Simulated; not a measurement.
Consider the following.

MgTePb2O6:
```
CELL_PARAMETERS angstrom
      0.00000     3.98653     3.98653
      3.98653     0.00000     3.98653
      3.98653     3.98653     0.00000
ATOMIC_POSITIONS crystal
  Mg 0.00000 0.00000 0.00000
  Te 0.50000 0.50000 0.50000
  Pb 0.75000 0.75000 0.75000
  Pb 0.25000 0.25000 0.25000
  O  0.25833 0.74167 0.25833
  O  0.74167 0.25833 0.74167
  O  0.25833 0.74167 0.74167
  O  0.74167 0.25833 0.25833
  O  0.25833 0.25833 0.74167
  O  0.74167 0.74167 0.25833
```

This is the PBEsol-relaxed structure.

Task: All from the unnamed program at the PBEsol level (PAW), unless another level is named. Give the electronic dielectric constant ε∞ (DFPT).

Result: 5.71.

Task: Next, the Born charges (a third of the trace)?

Result: Mg +2.56, Te +4.59, Pb +3.92, O -2.50 e.

Task: Predict the Bader charges.

Result: Mg +1.75, Te +3.26, Pb +1.36, O -1.29 e.

Space group Fm-3m. The first step of the workflow began from a Materials Project structure, measured or hypothetical; the Crystallography Open Database files this formula in space group No. 225, but the cells were not matched. Its standing as an ambient phase is unchecked. The PBEsol relaxation kept the symmetry of its start; whether a distortion lowers the energy is not shown. Scalar-relativistic: spin–orbit coupling is off unless named, which matters more the heavier the elements.

Potentials: the later of the program's two PAW sets.
